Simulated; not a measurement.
The end point of a relaxation of MgB₂. Computed with PBEsol (plane waves to 420 eV, PAW, scalar-relativistic).

```
CELL_PARAMETERS angstrom
      3.06308     0.00000     0.00000
     -1.53154     2.65271     0.00000
      0.00000     0.00000     3.49984
ATOMIC_POSITIONS crystal
  B  0.66667 0.33333 0.50000
  B  0.33333 0.66667 0.50000
  Mg 0.00000 0.00000 0.00000
```

Question: Find the space group and the Wyckoff positions (tolerance 0.01 Å).

Answer: Space group P6/mmm (No. 191); a = 3.0631 Å, b = 3.0631 Å, c = 3.4998 Å, α = 90.00°, β = 90.00°, γ = 120.00°

| atom | site | symmetry | x | y | z |
|---|---|---|---|---|---|
| B | 2d | -6m2 | 0.3333 | 0.6667 | 0.5000 |
| Mg | 1a | 6/mmm | 0.0000 | 0.0000 | 0.0000 |

This is the AFLOW prototype AB2_hP3_191_a_d (C32, as in AlB2).

Question: Give the shortest distances between elements (the closest pairs, up to four, under 3.6 Å).

Answer: B–B 1.77 Å; B–Mg 2.49 Å; Mg–Mg 3.06 Å.

```yaml
volume_per_atom: 9.48 Å³
band_gap: no gap (metallic)
Density of states at the Fermi level: about 0.23 states/eV/atom (0.05 eV Fermi–Dirac broadening, 17×17×13 k-mesh)
```

No spin polarisation in the result.

The run could not lose the symmetry of its start.

It was reached from a disturbed copy of a P-62m (No. 189) cell, against which it lies -1.75 eV/atom.

The first start was generated by placing the elements on the sites of a structure type. A measured structure of MgB2 has the same space group, P6/mmm (No. 191); the sites were not compared with it.
